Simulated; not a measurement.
ZnSe:
```
ZnSe
1.0
    0.00000     2.85034     2.85034
    2.85034     0.00000     2.85034
    2.85034     2.85034     0.00000
Zn Se
1 1
Direct
  0.00000   0.00000   0.00000
  0.25000   0.25000   0.25000
```

Relaxed with HSE06.

Question: Give charges and volumes of the independent atoms from Bader basins, with the unnamed program at the HSE06 level (PAW).

Answer: 

```csv
atom,Bader charge (e),Bader volume (Å³)
Zn1,+0.85,14.7
Se2,-0.85,31.6
```

Space group F-43m (zinc blende). The cell was relaxed with HSE06 under the symmetry of its start.

Potentials: the earlier of the program's two PAW sets. The files were generated under PBE; for other functionals the program regenerates the frozen cores, and for LDA and PBEsol the local potential too.
